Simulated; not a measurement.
Input file for the program:

Input:
```yaml
crystal:
  lattice:
    - [0.0, 3.2832019131, 3.2832019131]
    - [3.2832019131, 0.0, 3.2832019131]
    - [3.2832019131, 3.2832019131, 0.0]
  atoms:
    - { symbol: Sn, position: [0.5, 0.5, 0.5] }
    - { symbol: Sn, position: [0.75, 0.75, 0.75] }
kpoints:
  mp_grid: { grid: [11, 11, 11] }
  band_path:
    path:
      - [[0.0, 0.0, 0.0], [0.5, 0.0, 0.5], [0.625, 0.25, 0.625]]  # Γ-X-U
      - [[0.375, 0.375, 0.75], [0.0, 0.0, 0.0], [0.5, 0.5, 0.5], [0.5, 0.25, 0.75], [0.5, 0.0, 0.5]]  # K-Γ-L-W-X
    npoints: 18
hamiltonian:
  xc: r2scan
  pseudopotentials: { kind: paw }
scf:
  n_extra_bands: 8
  convergence: { dr2_threshold: 0.0000000001 }
  occupations: { method: gaussian, width: 0.1 }
checkpoint: { write: metal.run }
output:
  forces: true
  stress: true
  eigenvalues: true
  cutoff_correction: 700 eV
  dos:
    e_range: [-15.0, 12.0]
    de: 0.05
    nscf_kmesh: { grid: [16, 16, 16] }
    projected: { site_lists: { cell: [Sn] } }
```

Output (shortened):

```
Pseudopotential: Sn, paw, valence charge 14
Functional definition: r2SCAN
Crystal: 2 atoms, lattice volume = 70.782 Å³
Basis set: ecut = 500 eV, 1807 PW (Γ), exchange–correlation on 144×144×144 points (64 copies of the dense FFT grid, shifted against one another)
Bands: 22, of which v1, the nominal top of the filled ones, is band 14 counted from 1 (13 counted from 0)
Symmetry: 48 space group operations
Space group: Fd-3m (ITA 227), of the structure as read, at distance tolerance 4.1e-5 Å
k-points: 56 of 1331
SCF iter   1: F=—  HF=-12077.272266 eV  |F-HF|=—  |Δ(HF+E_count)|=         —  Δρ=4.92e-3  dr2=7.29e-3  dr2_τ=4.48e-3  ethr=1.77e-3  ⟨swp⟩=7.1  Hψ=6809  notcnv=0  defer=28
preconditioner: auto → none
SCF iter   2: F=—  HF=-12077.279660 eV  |F-HF|=—  |Δ(HF+E_count)|=   7.39e-3  Δρ=1.80e-3  dr2=1.10e-3  dr2_τ=2.28e-5  ethr=2.60e-5  ⟨swp⟩=2.1  Hψ=2680  notcnv=0  defer=164
SCF iter   3: F=—  HF=-12077.279869 eV  |F-HF|=—  |Δ(HF+E_count)|=   2.09e-4  Δρ=6.80e-4  dr2=1.48e-4  dr2_τ=5.03e-6  ethr=3.92e-6  ⟨swp⟩=2.4  Hψ=1845  notcnv=0  defer=164
SCF iter   4: F=—  HF=-12077.279843 eV  |F-HF|=—  |Δ(HF+E_count)|=   2.58e-5  Δρ=7.99e-5  dr2=2.64e-6  dr2_τ=8.32e-8  ethr=5.29e-7  ⟨swp⟩=3.0  Hψ=1940  notcnv=0  defer=164
SCF iter   5: F=—  HF=-12077.279842 eV  |F-HF|=—  |Δ(HF+E_count)|=   4.78e-7  Δρ=6.66e-6  dr2=1.27e-8  dr2_τ=4.79e-10  ethr=9.43e-9  ⟨swp⟩=2.0  Hψ=1839  notcnv=0  defer=164
SCF iter   6: F=-12077.279842 eV  HF=-12077.279842 eV  |F-HF|=1.09e-11  |Δ(HF+E_count)|=   1.89e-8  Δρ=3.76e-7  dr2=5.15e-11  dr2_τ=3.38e-12  ethr=1.00e-12  ⟨swp⟩=8.8  Hψ=7413  notcnv=0
SCF 1 converged in 6 iterations: F = -12077.279842 eV  dr2 = 5.15e-11
NSCF: frozen V_eff on 110 k-points
NSCF: frozen V_eff on 145 k-points
SCF converged after 6 iterations
Free energy (F): -12077.279842 eV
Harris-Foulkes:  -12077.279842 eV  (|F-HF|=1.09e-11)
Internal energy: -12077.279445 eV  (E = F + TS)
E sigma→0 (E₀):  -12077.279644 eV
Entropy (-TS):   -0.000397 eV (-0.199 meV/atom)
Estimated correction to a cutoff of 700 eV: -0.000644 eV
Fermi energy:    7.312485 eV
--- Per-component energies (eV) ---
  E_band       = -277.804097
  E_kinetic    = 373.245419
  E_local      = -2345.134280  (includes V_loc(G=0)·N_el)
  E_nonlocal   = -64.905540
  E_hartree    = 1343.269621
  E_xc         = -747.761846
  E_vxc        = -207.206301  (∫ρ·V_xc dr)
  E_paw        = -8322.143704  (= ΣΔE_a)
  E_vpaw       = -733.631788  (= ΣTr[D̂ρ^β])
  E_aug_tail   = -0.000001  (compensation charges beyond the density's cutoff)
  E_vtau       = 13.288902  (kinetic-family band-sum trace: ∫τ·v_τ [+ j·A + Jᵃ·Aᵃ] dr)
  E_ewald      = -2315.319754
  E_core_change = 1.470640  (= ΣΔE_core)
  E_smearing   = -0.000397  (= −TS)
  E_closure    = 0.000000  (closes the sum)
  Σ components = -12077.279842   (vs F -12077.279842, Δ=0.00e0)
  [band-id]    e_kinetic+e_local+e_nonlocal+2·e_hartree+e_vxc+e_vpaw+e_augmentation_tail+e_vtau = -277.804347   (vs E_band -277.804097, Δ=-2.50e-4)
--- Forces (eV/Å), atoms counted from 1 ---
  atom   1  Sn     0.00000000     0.00000000     0.00000000
  atom   2  Sn     0.00000000     0.00000000     0.00000000
  max |Σ_I F_I| component: 5.78e-18 eV/Å
--- Stress (GPa, compression-positive) ---
       -0.000021       0.000000       0.000000
        0.000000      -0.000021       0.000000
        0.000000       0.000000      -0.000021
  P = ⅓ Tr σ =  0.0000 GPa ( 0.000 kbar)
--- Band table (eV; the first three rows and the last of 56) ---
  k-point 0: bands = ["-15.0774", "-15.0774", "-15.0774", "-15.0184", "-15.0184", "-14.7221", "-14.7221", "-14.7221", "-14.7103", "-14.7103", "-3.5748", "6.7003", "7.3224", "7.3224", "7.3224", "9.5364", "9.5364", "9.5364", "12.6856", "15.4951", "15.4951", "16.0869"]
  k-point 1: bands = ["-15.0836", "-15.0836", "-15.0754", "-15.0099", "-15.0099", "-14.7353", "-14.7353", "-14.7245", "-14.6986", "-14.6986", "-3.4932", "5.6072", "7.1583", "7.1583", "7.8775", "9.7496", "9.7496", "9.9087", "13.0971", "14.9022", "14.9022", "15.7454"]
  k-point 2: bands = ["-15.0948", "-15.0948", "-15.0701", "-14.9927", "-14.9927", "-14.7520", "-14.7520", "-14.7310", "-14.6854", "-14.6854", "-3.2526", "4.1836", "6.8196", "6.8196", "7.8962", "10.1833", "10.1833", "10.9863", "13.8740", "14.4653", "14.4653", "15.5319"]
  k-point 55: bands = ["-15.1468", "-15.1393", "-14.9623", "-14.9197", "-14.8843", "-14.8578", "-14.8475", "-14.8111", "-14.6359", "-14.6285", "-0.6749", "-0.0514", "4.0079", "4.5025", "10.1250", "11.1913", "11.7738", "11.8261", "15.7840", "16.7581", "17.7866", "18.5460"]
```

Cost: about 30 core-seconds (a rough figure) on shared cores.

This is a known low-temperature phase of the composition, computed here at zero pressure and temperature. The cell was relaxed with r²SCAN under the symmetry of its start; whether a distortion lowers the energy is not shown. Spin–orbit coupling is left out wherever it is not named.

Potentials: the later of the program's two PAW sets.

The program is a plane-wave DFT code.
